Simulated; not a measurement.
An input:

Input:
```yaml
crystal:
  lattice:
    - [2.1201146407, 1.2240487585, 17.5448284919]
    - [-2.1201146407, 1.2240487585, 17.5448284919]
    - [0.0, -2.4480975171, 17.5448284919]
  atoms:
    - { symbol: Te, position: [0.0, 0.0, 0.0] }
    - { symbol: Ge, position: [0.6993280782, 0.6993280782, 0.6993280782] }
    - { symbol: Te, position: [0.397741744, 0.397741744, 0.397741744] }
    - { symbol: Sb, position: [0.1030014049, 0.1030014049, 0.1030014049] }
    - { symbol: Te, position: [0.8020294441, 0.8020294441, 0.8020294441] }
    - { symbol: Te, position: [0.1979705559, 0.1979705559, 0.1979705559] }
    - { symbol: Sb, position: [0.8969985951, 0.8969985951, 0.8969985951] }
    - { symbol: Te, position: [0.602258256, 0.602258256, 0.602258256] }
    - { symbol: Ge, position: [0.3006719218, 0.3006719218, 0.3006719218] }
kpoints:
  mp_grid: { grid: [8, 8, 8] }
hamiltonian:
  xc: r2scan
  dispersion: d4
  pseudopotentials: { kind: paw }
scf:
  occupations: { method: gaussian, width: 0.01 }
relax:
  f_tol: 0.002
  max_steps: 60
  cell: { stress_tol: 0.008 }
output: { eigenvalues: true }
```

How many symmetry operations and irreducible k-points will the run report?

12 operations, 65 of 512 k-points.

With a cutoff of 500 eV, how many plane waves at Γ?

6975.

It took very roughly 20 core-minutes on shared server cores.

Space group R-3m. The start of the workflow was typed in or built on a structure type; neither database checked (COD, Materials Project) lists it. It is not the phase usual at ambient conditions (space group No. 164). The r²SCAN+D4 relaxation kept the symmetry of its start; its stability against distortions is not shown here. Scalar-relativistic: spin–orbit coupling is off unless named, which matters more the heavier the elements.

Potentials: the later of the program's two PAW sets.

The program is a plane-wave DFT code.
